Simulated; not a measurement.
**NaFeO2-type NaCmO₂**

Method: PBE, scalar-relativistic; collinear spin; PAW, 420 eV, Γ-centred 8×4×8 mesh, 0.05 eV Gaussian smearing; PAW files: the program's generated set soft_2.

```xyz
8
Lattice="1.7727 1.0235 5.6507 -3.5453 2.0469 11.3014 0.0000 -2.0469 5.6507" Properties=species:S:1:pos:R:3 pbc="T T T"
Na    0.0000    0.0000    8.4760
Cm    0.0000    0.0000    0.0000
O     0.0000    0.0000    4.4241
O     0.0000    0.0000   12.5280
Na   -1.7727    1.0235   14.1267
Cm   -1.7727    1.0235    5.6507
O    -1.7727    1.0235   10.0748
O    -1.7727    1.0235   18.1786
```

The structure was built from a prototype; whether the compound forms in it isn't claimed.

Starting moments: Cm 7.0 μB on each such atom, all parallel.

The run ends ferromagnetic, with site spin moments Cm 6.34 μB.

The cell above (space group R-3m at a tolerance of 0.05 Å) comes from a relaxation within its symmetry on a finer mesh. All atoms were then moved at random (spread 0.05 Å) and the cell was relaxed without symmetry at fixed volume.

Question: What does it relax into?

Answer: It returns: the energy ends within 0.1 meV/atom of the undisturbed cell and space group R-3m is found again (tolerance 0.05 Å). The test covers only distortions that fit this cell.

 Spin–orbit coupling, which matters for such heavy elements, is left out. The program warned that another magnetic order may lie lower. Site moments are of spin, integrated over atomic spheres. No antiparallel order was tried.

Wall time of the runs with 8 atoms in the input, where recorded: PBE single point, 55 s; PBE fixed-volume relaxation, 11 min. They ran on 2 threads (processor not recorded). The times give a sense of scale, and aren't a controlled comparison. The program was a development build.
